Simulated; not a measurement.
**A decomposition energy, worked out: ScSi2**

Theory: DFT PBE, scalar-relativistic, plane waves, PAW. All cells share a 420 eV cutoff and Γ-centred k meshes spaced at most about 0.3 Å⁻¹ (about 0.25 or finer for metals, 2π included). No spin polarisation.

The zero of energy is the elements' standard structures at the same level; no fitted shifts are applied.

Temperature and zero-point effects are left out.

A trial structure of ScSi2 (reached from: Gd2Tl type (P6_3/mmc); relaxed: space group P6_3/mmc (No. 194), a = 4.722 Å, c = 5.337 Å) has a formation energy of -0.104 eV/atom. At its composition the lowest mixture among the elements and 3 reference phases computed alike (others may be missing) consists of these:

```tsv
phase	source	ΔE_f (eV/atom)
Si (solid)	element	-0.001
ScSi (Cmcm)	Materials Project	-0.839
```

The lowest database cell of Si (-0.001) lies slightly below the reference, hence the non-zero entry.

Question: Write the balanced decomposition and find its energy per atom, per formula unit and per mole of formula units.

Answer: Balancing Sc and Si gives ScSi2 → Si + ScSi. The left side holds 3 atoms, and the products take 1/3 (Si) and 2/3 (ScSi) of them. The mixture therefore lies at 1/3 × (-0.001) + 2/3 × (-0.839) = -0.560 eV/atom. The reaction energy is -0.560 − (-0.104) = -0.456 eV/atom. Times 3 atoms that is -1.368 eV per ScSi2, and times 96.485 it is -132 kJ per mole of ScSi2. Decomposition is downhill, so the trial structure is unstable against this mixture.
